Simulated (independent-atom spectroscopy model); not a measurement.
X-ray reflectivity of Co / Si

Simulated: specular X-ray reflectivity by Parratt recursion with Névot-Croce roughness and Henke factors; no beam divergence or background; θ is the grazing angle of incidence, not 2θ. Photon energy 6930.3 eV; layers from the top.

```csv
layer,density (g/cm³),thickness (nm),roughness of its top (nm)
Co,8.51,1.64,0.13
Si,2.33,substrate,0.45
```

(θ (°), log₁₀ R): (0.100, -0.01), (0.150, -0.01), (0.200, -0.02), (0.250, -0.06), (0.300, -0.65), (0.350, -0.94), (0.400, -1.14), (0.450, -1.29), (0.500, -1.43), (0.550, -1.54), (0.600, -1.64), (0.650, -1.74), (0.700, -1.83), (0.750, -1.91), (0.800, -1.99), (0.850, -2.06), (0.900, -2.14), (0.950, -2.21), (1.000, -2.28), (1.050, -2.34), (1.100, -2.41), (1.150, -2.47), (1.200, -2.54), (1.250, -2.60), (1.300, -2.67), (1.350, -2.73), (1.400, -2.79), (1.450, -2.86), (1.500, -2.92), (1.550, -2.98), (1.600, -3.05), (1.650, -3.11), (1.700, -3.17), (1.750, -3.24), (1.800, -3.30), (1.850, -3.37), (1.900, -3.44), (1.950, -3.50), (2.000, -3.57), (2.050, -3.64), (2.100, -3.71), (2.150, -3.77), (2.200, -3.84), (2.250, -3.91), (2.300, -3.98), (2.350, -4.05), (2.400, -4.12), (2.450, -4.18), (2.500, -4.25), (2.550, -4.31), (2.600, -4.37), (2.650, -4.43), (2.700, -4.49), (2.750, -4.54), (2.800, -4.59), (2.850, -4.64), (2.900, -4.68), (2.950, -4.72), (3.000, -4.75), (3.050, -4.78)

The reflectivity stays below one half from 0.3° on. Away from its ends the grid shows no minima deeper than 0.02 in log₁₀ R, and log₁₀ R is -4.8 at 3.05°.
